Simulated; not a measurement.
BeO (wurtzite, P6_3mc) at seven volumes, LDA in a plane-wave PAW code, shape and atoms relaxed at each. One row is withheld.

```
V (Å³/atom)  P (GPa)  gap on the k-mesh (eV)
-----------  -------  ----------------------
6.056          26.03                    8.98
6.256          16.08                    8.62
6.455              ?                       ?
6.655          -0.01                    7.94
6.855          -6.49                    7.63
7.054         -12.13                    7.33
7.254         -17.02                    7.04
```

Problem. Fit the shown pressures and predict the withheld one.

Solution. P = (3/2)B₀(x^(7/2) − x^(5/2))[1 + (3/4)(B′ − 4)(x − 1)] with x = (V₀/V)^(2/3). Least squares on the six rows gives V₀ = 6.655 Å³/atom, B₀ = 232 GPa, B′ = 3.71. At V = 6.455, x = 1.0206 and P = 7.49 GPa. The run itself gave 7.46 GPa.

Problem. Do the same for the gap.

Solution. A parabola in y = ln(V/V₀) gives E_g = 7.94 + (-10.7)y + (3)y² eV; at y = -0.0305 that is 8.27 eV. The run gave 8.27 eV.

The cell was relaxed with LDA under the symmetry of its start; phonons on a q-mesh show no instability.

Potentials: the later of the program's two PAW sets.
